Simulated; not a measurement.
InSe in space group R3m (No. 160; In on 3a, In on 3a, Se on 3a, Se on 3a), plane-wave PAW PBE. The conduction-band minimum lies at T, with 1 equivalent valley. Second derivatives d²E/dk² of the lowest band at one valley (eV·Å²), along Cartesian directions:

```tsv
direction	d²E/dk²
[100]	53.69
[010]	53.69
[001]	51.30
[110]	53.69
[101]	52.53
[011]	52.53
```

Q: Find the principal effective masses, the density-of-states mass and the conductivity mass.

A: Off-diagonal terms follow from H_xy = H[110] − (H_xx + H_yy)/2, and m*/mₑ = 7.620 eV·Å² over each eigenvalue: 0.14, 0.14, 0.15. One valley's DOS mass (m₁m₂m₃)^(1/3) = 0.14, conductivity mass 3/(Σ 1/mᵢ) = 0.14 mₑ.

Q: What effective density of states Nc follows at 300 K for parabolic valleys?

A: Nc = 2.509e19 × 1 × (0.14)^(3/2) ≈ 1.3e18 cm⁻³.

The first step of the workflow began from a Materials Project structure, measured or hypothetical; the Crystallography Open Database files this formula in space group No. 160, but the cells were not matched. It is not the phase usual at ambient conditions (space group No. 194). The PBE relaxation kept the symmetry of its start; its stability against distortions is not shown here. The volume lies over 15 % above that of the usual cell of this phase: another minimum, or an error of the functional. A crystal of weakly bound layers computed without a dispersion correction: the cell and the soft elastic constants depend strongly on that. Scalar-relativistic: spin–orbit coupling is off unless named, which matters more the heavier the elements.

Potentials: the later of the program's two PAW sets.

Edges and masses are those of Kohn–Sham bands, whose gap is no quasiparticle gap.
